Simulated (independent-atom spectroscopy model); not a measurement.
Model calculation of the angle-resolved photoelectron peak ratio of a uniform film on a substrate, with effective attenuation lengths from TPP-2M inelastic mean free paths (nominal band gaps) corrected for elastic scattering by the single-scattering albedo, Dirac-Hartree-Slater cross sections, magic-angle geometry in the dipole approximation. Angles are from the surface normal. Film Ru (11.77 g/cm³) on Si (2.33 g/cm³), photon energy 1486.7 eV, peaks Ru 3d5/2 (film) and Si 2s (substrate).

Attenuation lengths: 1.29 nm for the film peak in the film, 1.41 nm for the substrate peak in the film and 2.75 nm in the substrate.

Q: The model is R = R∞·[1 − exp(−d/(L_f cos θ))]/exp(−d/(L_s cos θ)), with L_f and L_s the lengths of the film and substrate peaks in the film, and R∞ = 4.989 the ratio of the two bulk signals. How thick is the film?

```
emission angle (°)  film/substrate ratio
                 0                  82.0
                10                  85.9
                20                  99.3
                30                   130
                40                   201
                45                   276
```

A: d = 4.0 nm. At normal emission 1 − exp(−d/L_f) = 0.955 and exp(−d/L_s) = 0.0581, which gives R ≈ 82.0.
